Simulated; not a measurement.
# Profile along the Sn–Br line in CsSnBr3 (cubic perovskite)

CsSnBr3 (cubic perovskite)

```yaml
crystal:
  lattice:
    - [5.76451, 0.00000, 0.00000]
    - [0.00000, 5.76451, 0.00000]
    - [0.00000, 0.00000, 5.76451]
  atoms:
    - { symbol: Cs, position: [0.00000, 0.00000, 0.00000] }
    - { symbol: Sn, position: [0.50000, 0.50000, 0.50000] }
    - { symbol: Br, position: [0.00000, 0.50000, 0.50000] }
    - { symbol: Br, position: [0.50000, 0.50000, 0.00000] }
    - { symbol: Br, position: [0.50000, 0.00000, 0.50000] }
```

Fields along a shortest Sn–Br line of a {100} plane (2.88 Å), from Sn to Br, interpolated on the slice's grid (step about 0.3 Å). These are PBEsol (plane waves to 420 eV, PAW, scalar-relativistic) values and carry that method's errors. k mesh 6×6×6. Inside the PAW spheres the values are not all-electron values, and peaks at nuclei hang on which shells count as valence. CsSnBr3 was placed on the cubic-perovskite prototype, the structure that it takes near room temperature; on cooling, its octahedra tilt. CsSnBr3 was relaxed with its symmetry unable to fall.

| distance from Sn (Å) | valence electron density (e/Å³) | electron localisation function |
|---|---|---|
| 0.00 | 16.44 | x |
| 0.29 | 11.03 | x |
| 0.58 | 3.73 | 0.15 |
| 0.86 | 0.93 | 0.35 |
| 1.15 | 0.33 | 0.28 |
| 1.44 | 0.26 | 0.34 |
| 1.73 | 0.42 | 0.67 |
| 2.02 | 0.87 | 0.84 |
| 2.30 | 1.12 | 0.56 |
| 2.59 | 0.44 | x |
| 2.88 | 0.07 | x |

x: too close to a nucleus for the ELF to mean much.

Density on the Sn–Br line (2.88 Å) at the density minimum between the two atoms' peaks, 1.4 Å from Sn: 0.26 e/Å³. ELF at that point: 0.3.
